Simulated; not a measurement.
In PBE in a plane-wave PAW code, TiSiO in the tetragonal phase (P4/nmm; Ti on 2c, Si on 2a, O on 2c) relaxes to a = 3.222 Å, c = 6.853 Å. Its formation energy from the elements is -1.45 eV/atom, with no fitted shifts.

Electronic character: metallic (no gap). The magnetic state found is non-magnetic (starting moments vanished).

An equation-of-state fit gives a bulk modulus of 161 GPa.

The start of the workflow was typed in or built on a structure type; neither database checked (COD, Materials Project) lists it. Its standing as an ambient phase is unchecked. The cell was relaxed with PBE under the symmetry of its start; its stability against distortions is not shown here. The workflow began spin-polarised and lost its moments. The compound may be a true metal, but semilocal functionals without U, or a wrong spin order, can also close a gap. The references are the lowest solids computed at this level, not always the standard phases (solids in place of the gases).

Potentials: the earlier of the program's two PAW sets.
